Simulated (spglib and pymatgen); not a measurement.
```cif
data_Pb4
_chemical_formula_sum 'Pb4'
_space_group_name_H-M_alt 'P63/mmc'
_space_group_IT_number 194
_space_group_name_Hall '-P 6c 2c'
_cell_length_a 3.52437
_cell_length_b 3.52437
_cell_length_c 11.49524
_cell_angle_alpha 90.000
_cell_angle_beta 90.000
_cell_angle_gamma 120.000
loop_
_atom_site_label
_atom_site_type_symbol
_atom_site_symmetry_multiplicity
_atom_site_Wyckoff_symbol
_atom_site_fract_x
_atom_site_fract_y
_atom_site_fract_z
_atom_site_occupancy
Pb1 Pb 2 a 0.00000 0.00000 0.00000 1
Pb2 Pb 2 c 0.33333 0.66667 0.25000 1
```

Task: How many optical modes are there at Γ, of which symmetry, and which show in IR and Raman spectra?

Result: Point group 6/mmm, 4 atoms in the primitive cell, 12 modes. Γ = B1g + E2g + 2A2u + B2u + 2E1u + E2u. Acoustic: A2u + E1u. IR active: A2u + E1u. Raman active: E2g. Silent: B1g + B2u + E2u. (Labels as in phonopy's character tables, standard setting.)

The structure is the DFT-relaxed one (GGA, GGA+U or r2SCAN) of Materials Project entry mp-1186444. Analysis: spglib and pymatgen, 0.01 Å.
